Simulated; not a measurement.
# Data sheet: CdO (DFT)

CdO:
```
CELL_PARAMETERS angstrom
      4.34587     0.00000     0.00000
      0.00000     4.34587     0.00000
      0.00000     0.00000     3.65828
ATOMIC_POSITIONS crystal
  Cd 0.50000 0.00000 0.15053
  Cd 0.00000 0.50000 0.84947
  O  0.00000 0.00000 0.00000
  O  0.50000 0.50000 0.00000
```

Space group P4/nmm (No. 129); conventional cell a = b = 4.3459 Å, c = 3.6583 Å, α = β = γ = 90.00°.

Method: plane-wave PAW PBE. Structure relaxed to zero pressure with the same functional. Other levels are named where they apply.

Cell and energy:

```json
{
 "volume_per_atom": "17.27 Å³",
 "density": "6.17 g/cm³",
 "Formation energy from the elements (no fitted shifts)": "-0.72 eV/atom"
}
```

Electronic structure:

```json
{
  "electronic_character": "metallic (no gap)",
  "Density of states at the Fermi level": "0.20 states/eV per atom (mean over ±0.08 eV)"
}
```

A made-up cell: these elements were put on the sites of a structure type; neither database checked (COD, Materials Project) lists it. It is not the phase usual at ambient conditions (space group No. 225). The PBE relaxation kept the symmetry of its start; its stability against distortions is not shown here. The references are the lowest solids computed at this level, not always the standard phases (solids in place of the gases). Scalar-relativistic: spin–orbit coupling is off unless named, which matters more the heavier the elements.

Potentials: the later of the program's two PAW sets.
